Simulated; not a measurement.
GaSiSnN:
Space group R3m, hexagonal axes (No. 160); a = 3.766 Å, b = 3.766 Å, c = 18.431 Å, α = 90.00°, β = 90.00°, γ = 120.00°

```csv
atom,site,symmetry,x,y,z
Ga,3a,3m,0.0000,0.0000,0.9893
N,3a,3m,0.0000,0.0000,0.8805
Sn,3a,3m,0.0000,0.0000,0.5103
Si,3a,3m,0.0000,0.0000,0.3700
```
(The calculation used a cell of 4 atoms; values per cell refer to that cell.)

Relaxed with r²SCAN.

Q: Tabulate the valence density and the electron localisation function along the shortest Sn–Si contact (2.59 Å), DFT-r²SCAN with PAW potentials.

A: 

| distance from Sn (Å) | density (e/Å³) | ELF |
|---|---|---|
| 0.26 | 10.27 | 0.00 |
| 0.39 | 7.76 | 0.01 |
| 0.52 | 5.17 | 0.04 |
| 0.65 | 2.98 | 0.13 |
| 0.78 | 1.51 | 0.23 |
| 0.91 | 0.79 | 0.33 |
| 1.03 | 0.56 | 0.44 |
| 1.16 | 0.49 | 0.61 |
| 1.29 | 0.47 | 0.77 |
| 1.42 | 0.46 | 0.86 |
| 1.55 | 0.47 | 0.89 |
| 1.68 | 0.48 | 0.88 |
| 1.81 | 0.46 | 0.82 |
| 1.94 | 0.40 | 0.69 |
| 2.07 | 0.31 | 0.51 |
| 2.20 | 0.22 | 0.39 |
| 2.33 | 0.16 | 0.43 |

The density is the valence pseudo-density with augmentation charge, so density and ELF within about 1 Å of a nucleus are not all-electron values.

The start of the workflow was typed in or built on a structure type; neither database checked (COD, Materials Project) lists it. Its standing as an ambient phase is unchecked. The cell was relaxed with r²SCAN under the symmetry of its start; its stability against distortions is not shown here. Its formation energy is positive at this level, so the cell may be metastable or incomplete. Scalar-relativistic: spin–orbit coupling is off unless named, which matters more the heavier the elements.

Potentials: the earlier of the program's two PAW sets. The files were generated under PBE; for other functionals the program regenerates the frozen cores, and for LDA and PBEsol the local potential too.
